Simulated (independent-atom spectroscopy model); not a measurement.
Angle-resolved photoemission from 2.1 nm Nb₂O₅ on Si

Simulated: angle-resolved photoelectron peak ratio of a uniform film on a substrate, with effective attenuation lengths from TPP-2M inelastic mean free paths (nominal band gaps) corrected for elastic scattering by the single-scattering albedo, Dirac-Hartree-Slater cross sections, magic-angle geometry in the dipole approximation. Angles are from the surface normal. Film Nb₂O₅ (4.12 g/cm³) on Si (2.33 g/cm³), photon energy 1486.7 eV, peaks O 1s (film) and Si 2s (substrate).

Attenuation lengths: 1.73 nm for the film peak in the film, 2.30 nm for the substrate peak in the film and 2.75 nm in the substrate.

The ratio is R = R∞·[1 − exp(−d/(L_f cos θ))]/exp(−d/(L_s cos θ)), with L_f and L_s the first two lengths and R∞ = 1.794 the ratio of the bulk signals, which holds the third.

```
emission angle (°)  film/substrate ratio
                 0                  3.14
                10                  3.21
                20                  3.44
                30                  3.88
                40                  4.70
                45                  5.35
                50                  6.30
                55                  7.75
```
